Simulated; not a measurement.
InS:
```yaml
crystal:
  lattice:
    - [4.87651, 0.00000, 0.00000]
    - [0.00000, 10.68782, 0.00000]
    - [0.00000, 0.00000, 4.00012]
  atoms:
    - { symbol: In, position: [0.37870, 0.62051, 0.50000] }
    - { symbol: In, position: [0.62130, 0.37949, 0.50000] }
    - { symbol: In, position: [0.87870, 0.87949, 0.00000] }
    - { symbol: In, position: [0.12130, 0.12051, 0.00000] }
    - { symbol: S, position: [0.55445, 0.84471, 0.50000] }
    - { symbol: S, position: [0.44555, 0.15529, 0.50000] }
    - { symbol: S, position: [0.05445, 0.65529, 0.00000] }
    - { symbol: S, position: [0.94555, 0.34471, 0.00000] }
```

This is the PBE-relaxed structure. x, y and z are the axes in which the lattice vectors are written.

All from DFT-PBE with PAW potentials, unless another level is named. Predict the band gap.

1.49 eV (indirect).

Next, the smallest direct gap on the standard path?

1.68 eV.

What about the formation energy from the elements (no fitted shifts)?

-0.51 eV/atom.

Give the valence-band maximum.

on the Γ–X line, 67 % of the way from Γ (k = 0.336, 0.000, 0.000 in fractions of the reciprocal vectors).

Give the conduction-band minimum.

on the Y–Γ line, 44 % of the way from Y (k = 0.000, 0.281, 0.000 in fractions of the reciprocal vectors) (2 equivalent valleys).

Space group Pnnm. The workflow started from a Materials Project entry (that database holds measured and hypothetical structures alike); the Crystallography Open Database files this formula in space group No. 58, but the cells were not matched. Its standing as an ambient phase is unchecked. The PBE relaxation kept the symmetry of its start; whether a distortion lowers the energy is not shown. The references are the lowest solids computed at this level, not always the standard phases. Spin–orbit coupling is left out wherever it is not named.

Potentials: the later of the program's two PAW sets.
